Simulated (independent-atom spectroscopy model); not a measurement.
**X-ray reflectivity of TiO₂ / SiO₂**

Simulated: specular X-ray reflectivity by Parratt recursion with Névot-Croce roughness and Henke factors; no beam divergence or background; θ is the grazing angle of incidence, not 2θ. Photon energy 8047.8 eV; layers from the top.

```
layer  density (g/cm³)  thickness (nm)  roughness of its top (nm)
 TiO₂             4.15            2.99                       0.63
 SiO₂              2.2       substrate                       0.92
```

(θ (°), log₁₀ R): (0.100, -0.02), (0.150, -0.03), (0.200, -0.05), (0.250, -0.76), (0.300, -1.13), (0.350, -1.38), (0.400, -1.59), (0.450, -1.77), (0.500, -1.94), (0.550, -2.10), (0.600, -2.25), (0.650, -2.40), (0.700, -2.55), (0.750, -2.70), (0.800, -2.85), (0.850, -3.01), (0.900, -3.17), (0.950, -3.32), (1.000, -3.49), (1.050, -3.65), (1.100, -3.82), (1.150, -3.99), (1.200, -4.15), (1.250, -4.31), (1.300, -4.47), (1.350, -4.61), (1.400, -4.74), (1.450, -4.86), (1.500, -4.97), (1.550, -5.07), (1.600, -5.16), (1.650, -5.25), (1.700, -5.33), (1.750, -5.42), (1.800, -5.51), (1.850, -5.60), (1.900, -5.70), (1.950, -5.80), (2.000, -5.90), (2.050, -6.01)

The reflectivity stays below one half from 0.25° on. Away from its ends the grid shows no minima deeper than 0.02 in log₁₀ R, and log₁₀ R is -6.0 at 2.05°.
